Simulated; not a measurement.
## SiAuF$_{6}$: settings compared

input.yaml:

```yaml
crystal:
  lattice:
    - [2.510065, 4.347553, 0.0]
    - [-2.510065, 4.347553, 0.0]
    - [0.0, -2.898369, 4.643791]
  atoms:
    - { symbol: Au, position: [0.0, 0.0, 0.0] }
    - { symbol: F, position: [0.234, 0.644, 0.745] }
    - { symbol: F, position: [0.867, 0.234, 0.745] }
    - { symbol: F, position: [0.644, 0.867, 0.745] }
    - { symbol: F, position: [0.766, 0.356, 0.255] }
    - { symbol: F, position: [0.133, 0.766, 0.255] }
    - { symbol: F, position: [0.356, 0.133, 0.255] }
    - { symbol: Si, position: [0.5, 0.5, 0.5] }
  symmetry: { tolerance: 0.0003 }
kpoints:
  mp_grid: { grid: [4, 4, 4], shift: [0, 0, 0] }
magnetization:
  spin_polarized: false
scf:
  occupations: { method: fermi_dirac }
hamiltonian:
  pseudopotentials: { kind: paw }
  xc: r2scan
basis:
  ecutwfc: 500
output:
  forces: true
  stress: true
  eigenvalues: true
relax:
  max_steps: 40
  cell: {}
```

Launch command:

```bash
dft run input.yaml --threads 1 --pin off --max-ram 2560MiB --backend cpu --events-out ev --progress --plain --runs-dir out
```

Origin of the cell: a known structure type with other elements, at an estimated volume, so it need not be a known compound.

The smearing width isn't typed, so it takes its default of 0.1 eV.

Output of this run (shortened):

```
Warning: crystal.lattice misses the space group found at crystal.symmetry.tolerance 3.0e-4 in a digit that the deck types, which is why this is a warning: making the lattice exact moves one o […]
Pseudopotentials: kind: paw
Pseudopotential: Au, paw, valence charge 19, recommended cutoff 500 eV (meta_gga), Au.paw
Pseudopotential: F, paw, valence charge 7, recommended cutoff 500 eV (meta_gga), F.paw
Pseudopotential: Si, paw, valence charge 4, recommended cutoff 500 eV (meta_gga), Si.paw
Functional definition: r2SCAN
  exchange = r2scan_x(k0 = k0, k1 = k1, a1 = a1)
  correlation = r2scan_c
Crystal: 8 atoms, lattice volume = 101.352 Å³
Basis set: ecut = 500 eV, 2549 PW (Γ), exchange–correlation on 160×160×160 points (64 copies of the dense FFT grid, shifted against one another)
Bands: 41, of which v1, the nominal top of the filled ones, is band 33 counted from 1 (32 counted from 0)
[… 12 lines left out …]
Initial density: superposition of atomic densities (neutral atoms: chi_scale 0, normalization atom), corrected by the library's trained network
Functional: x = r2scan, c = r2scan; τ floored in thin density (d = 2e-4 eV/Å³)
SCF iter   1: F=—  HF=-18654.765707 eV  Δρ=1.55e-2  dr2=3.99e-1  dr2_τ=2.53e-1  defer=6
SCF iter   2: F=—  HF=-18654.806036 eV  Δρ=5.74e-3  dr2=1.48e-2  dr2_τ=8.31e-3  defer=29
SCF iter   3: F=—  HF=-18654.812635 eV  Δρ=2.90e-3  dr2=8.69e-3  dr2_τ=3.57e-4  defer=29
SCF iter   4: F=—  HF=-18654.811259 eV  Δρ=9.17e-4  dr2=1.21e-3  dr2_τ=3.04e-5  defer=29
SCF iter   5: F=—  HF=-18654.811169 eV  Δρ=5.61e-4  dr2=2.67e-4  dr2_τ=1.19e-5  defer=29
SCF iter   6: F=—  HF=-18654.811125 eV  Δρ=2.45e-4  dr2=6.38e-5  dr2_τ=2.70e-6  defer=29
SCF iter   7: F=—  HF=-18654.811117 eV  Δρ=3.15e-5  dr2=1.26e-6  dr2_τ=4.76e-8  defer=29
SCF iter   8: F=-18654.811117 eV  HF=-18654.811117 eV  Δρ=4.18e-6  dr2=1.09e-8  dr2_τ=1.80e-9
relax step   1: F+E_penalty+E_count = -18654.811117 eV  Δ(F+E_penalty+E_count) = +0.000e0 eV  max|allowed force component| = 5.020e0 eV/Å  Δτ_max = 0.0000 Å  P = +20.642 GPa  Ω = 101.352 Å³ […]
relax step   2: F+E_penalty+E_count = -18659.273158 eV  Δ(F+E_penalty+E_count) = -4.462e0 eV  max|allowed force component| = 3.528e0 eV/Å  Δτ_max = 0.1279 Å  P = -4.068 GPa  Ω = 110.180 Å³  e […]
relax step   3: F+E_penalty+E_count = -18662.469304 eV  Δ(F+E_penalty+E_count) = -3.196e0 eV  max|allowed force component| = 4.168e-1 eV/Å  Δτ_max = 0.1951 Å  P = +3.595 GPa  Ω = 106.753 Å³ […]
relax step   4: F+E_penalty+E_count = -18662.532648 eV  Δ(F+E_penalty+E_count) = -6.334e-2 eV  max|allowed force component| = 2.912e-1 eV/Å  Δτ_max = 0.0380 Å  P = +1.425 GPa  Ω = 106.496 Å³ […]
relax step   5: F+E_penalty+E_count = -18662.656366 eV  Δ(F+E_penalty+E_count) = -1.237e-1 eV  max|allowed force component| = 8.517e-2 eV/Å  Δτ_max = 0.1144 Å  P = -1.043 GPa  Ω = 105.358 Å³ […]
[… 3 lines left out …]
relax step   9: F+E_penalty+E_count = -18662.740232 eV  Δ(F+E_penalty+E_count) = -2.590e-3 eV  max|allowed force component| = 1.238e-2 eV/Å  Δτ_max = 0.0136 Å  P = -0.039 GPa  Ω = 96.879 Å³ […]
relax step  10: F+E_penalty+E_count = -18662.740272 eV  Δ(F+E_penalty+E_count) = -3.980e-5 eV  max|allowed force component| = 1.407e-3 eV/Å  Δτ_max = 0.0050 Å  P = +0.008 GPa  Ω = 96.984 Å³ […]
relax step  11: F+E_penalty+E_count = -18662.735220 eV  Δ(F+E_penalty+E_count) = +5.052e-3 eV  max|allowed force component| = 1.660e-3 eV/Å  Δτ_max = 0.0000 Å  P = +0.063 GPa  Ω = 96.984 Å³  stress off target by 8.36e-2 GPa […]
relax step  12: F+E_penalty+E_count = -18662.735136 eV  Δ(F+E_penalty+E_count) = +8.389e-5 eV  max|allowed force component| = 1.128e-4 eV/Å  Δτ_max = 0.0008 Å  P = +0.001 GPa  Ω = 97.076 Å³ […]
relax step  13: F+E_penalty+E_count = -18662.735304 eV  Δ(F+E_penalty+E_count) = -1.685e-4 eV  max|allowed force component| = 1.135e-4 eV/Å  Δτ_max = 0.0000 Å  P = -0.000 GPa  Ω = 97.076 Å³  stress off target by 3.18e-3 GPa […]
SCF 13 converged in 7 iterations: F = -18662.735304 eV  dr2 = 2.61e-12
basis re-selected at this cell: Δ(F+E_penalty+E_count) = -1.685e-4 eV, ΔP = -0.001 GPa vs the last step (what re-selecting the basis moved, of the pressure what is left beyond the Pulay corre […]
SCF converged after 7 iterations
Free energy (F): -18662.735304 eV
Harris-Foulkes:  -18662.735304 eV  (|F-HF|=0.00e0)
Internal energy: -18662.516132 eV  (E = F + TS)
E sigma→0 (E₀):  -18662.625718 eV
Entropy (-TS):   -0.219172 eV (-27.397 meV/atom)
Fermi energy:    4.372733 eV
--- Per-component energies (eV) ---
  E_band       = -729.759537
  E_kinetic    = 1901.074464
  E_local      = -6218.659943  (includes V_loc(G=0)·N_el)
  E_nonlocal   = 538.847968
  E_hartree    = 2410.233356
  E_xc         = -741.122007
  E_vxc        = -1047.885797  (∫ρ·V_xc dr)
  E_paw        = -11471.527459  (= ΣΔE_a)
  E_vpaw       = -797.216970  (= ΣTr[D̂ρ^β])
  E_aug_tail   = 0.006835  (compensation charges beyond the density's cutoff)
  E_vtau       = 73.607151  (kinetic-family band-sum trace: ∫τ·v_τ [+ j·A + Jᵃ·Aᵃ] dr)
  E_ewald      = -5080.928241
  E_core_change = -0.441106  (= ΣΔE_core)
  E_smearing   = -0.219172  (= −TS)
  Σ components = -18662.735304   (vs F -18662.735304, Δ=0.00e0)
--- Forces (eV/Å), atoms counted from 1 ---
  atom   1  Au     0.000000     0.000000     0.000000
  atom   2  F      0.000092     0.000068     0.000081
  atom   3  F     -0.000105     0.000046     0.000081
  atom   4  F      0.000012    -0.000113     0.000081
  atom   5  F     -0.000092    -0.000068    -0.000081
  atom   6  F      0.000105    -0.000046    -0.000081
  atom   7  F     -0.000012     0.000113    -0.000081
  atom   8  Si     0.000000     0.000000     0.000000
  max |Σ_I F_I| component: 1.73e-18 eV/Å
--- Stress (GPa, compression-positive) ---
       -0.002208       0.000000       0.000000
       -0.000000      -0.002208      -0.000000
       -0.000000      -0.000000       0.003180
  P = ⅓ Tr σ = -0.0004 GPa (-0.004 kbar)
--- Relaxed structure (11 steps of the walk, 11 accepted, 2 SCFs on fresh bases) ---
  F+E_penalty+E_count = -18662.735304 eV   max|allowed force component| = 1.135e-4 eV/Å   (the final SCF, on the basis selected at the relaxed cell)
  cell:  # Å, volume = 97.0760 Å³
    - [2.482258, 4.299397, 1.543e-7]
    - [-2.482258, 4.299397, 1.543e-7]
    - [-4.483e-19, -2.866265, 4.548071]
  atoms:
    - { symbol: Au, position: [-7.293e-19, -5.566e-19, -3.859e-19] }
    - { symbol: F, position: [0.303356, 0.549861, 0.714061] }
    - { symbol: F, position: [0.860844, 0.303356, 0.714061] }
    - { symbol: F, position: [0.549861, 0.860844, 0.714061] }
    - { symbol: F, position: [0.696644, 0.450139, 0.285939] }
    - { symbol: F, position: [0.139156, 0.696644, 0.285939] }
    - { symbol: F, position: [0.450139, 0.139156, 0.285939] }
    - { symbol: Si, position: [0.500000, 0.500000, 0.500000] }
```

The same input was run again with these changes:

1. `scf.mixing.preconditioner` default → none; `kpoints.mp_grid.grid` [4, 4, 4] → [3, 3, 3]
2. `scf.occupations.method` fermi_dirac → methfessel_paxton; `scf.occupations.width` default → 0.15
3. `kpoints.mp_grid.grid` [4, 4, 4] → [1, 1, 1]; `scf.n_extra_bands` default → 16
4. `hamiltonian.xc` r2scan → lda+u; `scf.max_iter` default → 100

```tsv
run	end	SCF iterations	volume (Å³/atom)	max force component (eV/Å)	moment (μB)	ΔE(σ→0) (meV/atom)
base	converged	99	12.13	0.000	–	0
1	converged	92	12.14	0.000	–	-0.01
2	converged	119	12.14	0.001	–	7.08
3	converged	115	11.97	0.000	–	129.91
4	input refused	0	–	–	–	–
```

Energies are compared only where functional, datasets, charge and starting cell are the same.

Not properties of the system: run 3 (too coarse or loose: `kpoints.mp_grid.grid` = [1, 1, 1]).

Caveats of the base run: no moments, though an odd count or open d shells may carry them; no spin-orbit coupling, though heavy elements are present; the given cell is far from equilibrium, with atoms too close or a volume far off; the k mesh is coarse if the cell is a metal; the relaxation held the start's symmetry, so the end may be a saddle point.

Time of the base run: 72 s on 1 thread of Intel(R) Xeon(R) 6975P-C (Granite Rapids), on a shared host, peak memory 0.75 GiB, from the program's own first density.
